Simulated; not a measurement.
Values for one crystal, relaxed and computed with PBEsol (plane waves, PAW); other levels are named.

Volume per atom: 11.09 Å³
Band gap: 3.28 eV (direct)
Electron effective mass: 0.33, 0.33, 0.37 mₑ (principal values)
Young's modulus: 161 GPa
Valence-band maximum: at Γ
Highest zone-centre frequency (without LO–TO term): 15.95 THz
Bulk modulus (Birch–Murnaghan fit): 130 GPa

Q: Pick the material that matches.
A. Ta2O5, Pmmm (Pearson symbol oP7)
B. MgO, P6_3/mmc (Mg on 2c, O on 2d)
C. Ga2O3, corundum
D. TiO2, Pbca (Ti on 8c, O on 8c, O on 8c)

A: B, MgO, P6_3/mmc (Mg on 2c, O on 2d)

The first step of the workflow began from a Materials Project structure, measured or hypothetical; the Crystallography Open Database copy checked does not list it. It is not the phase usual at ambient conditions (space group No. 225). Symmetry was held in the PBEsol relaxation; phonons on a q-mesh show no instability.

Potentials: the earlier of the program's two PAW sets. The files were generated under PBE; for other functionals the program regenerates the frozen cores, and for LDA and PBEsol the local potential too.
